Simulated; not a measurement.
Relaxed-ion elastic tensor of TeO2 in space group P2_12_12_1 (No. 19; Te on 4a, O on 4a, O on 4a) in GPa (Voigt order), DFT-PBEsol with PAW potentials; density 5.83 g/cm³, 15.15 Å³ per atom.

```
50.3   8.0   1.5   0.0   0.0   0.0
 8.0  49.9  25.5   0.0   0.0   0.0
 1.5  25.5  51.9   0.0   0.0   0.0
 0.0   0.0   0.0  47.9   0.0   0.0
 0.0   0.0   0.0   0.0  38.8   0.0
 0.0   0.0   0.0   0.0   0.0  28.6
```

**Question.** Is the crystal mechanically stable?

**Answer.** Yes: the smallest eigenvalue of C is 24.5 GPa.

**Question.** Work out the Voigt, Reuss and Hill averages.

**Answer.** K_V = 24.7, K_R = 23.9, K_H = 24.3; G_V = 30.9, G_R = 24.8, G_H = 27.9 GPa.

**Question.** Give Young's modulus, Poisson's ratio, Pugh's ratio and the universal anisotropy index.

**Answer.** E = 9KG/(3K + G) = 60.5 GPa; ν = 0.09; K/G = 0.87 (brittle by the Pugh limit of 1.75); A_U = 5G_V/G_R + K_V/K_R − 6 = 1.24.

**Question.** Estimate the sound speeds and the Debye temperature.

**Answer.** v_l = √((K + 4G/3)/ρ) = 3250 m/s, v_t = √(G/ρ) = 2190 m/s, mean 2390 m/s; Θ = (h/k)(3n/4πV)^(1/3) v_m = 287 K.

**Question.** How much does each axis shrink under pressure?

**Answer.** Linear compressibilities β_i = Σ_j S_ij (j = 1 to 3): x 18, y 10, z 14 per TPa.

The first step of the workflow began from a Materials Project structure, measured or hypothetical; the Crystallography Open Database files this formula in space group No. 19, but the cells were not matched. Its standing as an ambient phase is unchecked. Symmetry was held in the PBEsol relaxation; phonons on a q-mesh show no instability. Scalar-relativistic: spin–orbit coupling is off unless named, which matters more the heavier the elements.

Potentials: the earlier of the program's two PAW sets. The files were generated under PBE; for other functionals the program regenerates the frozen cores, and for LDA and PBEsol the local potential too.
